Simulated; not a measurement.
A starting guess for AlRu:

```
CELL_PARAMETERS angstrom
      1.52664    -4.64204     0.00000
      1.52664     4.64204     0.00000
      0.00000     0.00000     3.83154
ATOMIC_POSITIONS crystal
  Al 0.63900 0.36100 0.25000
  Ru 0.91800 0.08200 0.25000
  Al 0.36100 0.63900 0.75000
  Ru 0.08200 0.91800 0.75000
```

What pressure and largest force component does the unnamed program at the r²SCAN level (PAW) find here?

21.3 GPa and 2.29 eV/Å.

Cell and atoms are relaxed under the start's symmetry. What changes?

The volume grows by 1.6 % and the energy changes by -488 meV/atom; space group Cmcm. Structure at the end of this first relaxation, on a coarse k-mesh:
```
CELL_PARAMETERS angstrom
      1.48934    -4.54053     0.00000
      1.48934     4.54053     0.00000
      0.00000     0.00000     4.08110
ATOMIC_POSITIONS crystal
  Al 0.59232 0.40768 0.25000
  Ru 0.86417 0.13583 0.25000
  Al 0.40768 0.59232 0.75000
  Ru 0.13583 0.86417 0.75000
```

The start of the workflow was typed in or built on a structure type; neither database checked (COD, Materials Project) lists it. COD files the formula under space group No. 221, so this cell is another polymorph or a model. Whether it is the stable phase at ambient conditions was not checked. The cell was relaxed with r²SCAN under the symmetry of its start; whether a distortion lowers the energy is not shown. The run is not spin-polarised.

Potentials: the earlier of the program's two PAW sets. The files were generated under PBE; for other functionals the program regenerates the frozen cores, and for LDA and PBEsol the local potential too.
